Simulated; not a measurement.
MgS in space group P4_2/mmc (No. 131; Mg on 2c, S on 2e) at seven volumes, the unnamed program at the PBE level (PAW), shape and atoms relaxed at each. One row is withheld.

```csv
V (Å³/atom),P (GPa),gap on the k-mesh (eV)
21.362,5.39,1.32
22.066,3.32,1.33
22.770,1.54,1.22
23.474,0.00,1.12
24.178,-1.33,1.02
24.883,-2.48,0.93
25.587,?,?
```

Question: Fit the shown pressures and predict the withheld one.

Answer: P = (3/2)B₀(x^(7/2) − x^(5/2))[1 + (3/4)(B′ − 4)(x − 1)] with x = (V₀/V)^(2/3). Least squares on the six rows gives V₀ = 23.474 Å³/atom, B₀ = 47.6 GPa, B′ = 3.87. At V = 25.587, x = 0.9442 and P = -3.47 GPa. The run itself gave -3.47 GPa.

Question: Do the same for the gap.

Answer: A parabola in y = ln(V/V₀) gives E_g = 1.14 + (-3.2)y + (-11)y² eV; at y = 0.0862 that is 0.79 eV. The run gave 0.85 eV, so one smooth curve does not hold; the edges may move to other bands or points.

The cell is a constructed one: a structure type filled with these elements; neither database checked (COD, Materials Project) lists it. COD files the formula under space group No. 225, so this cell is another polymorph or a model. Its standing as an ambient phase is unchecked. The PBE relaxation kept the symmetry of its start; whether a distortion lowers the energy is not shown.

Potentials: the later of the program's two PAW sets.
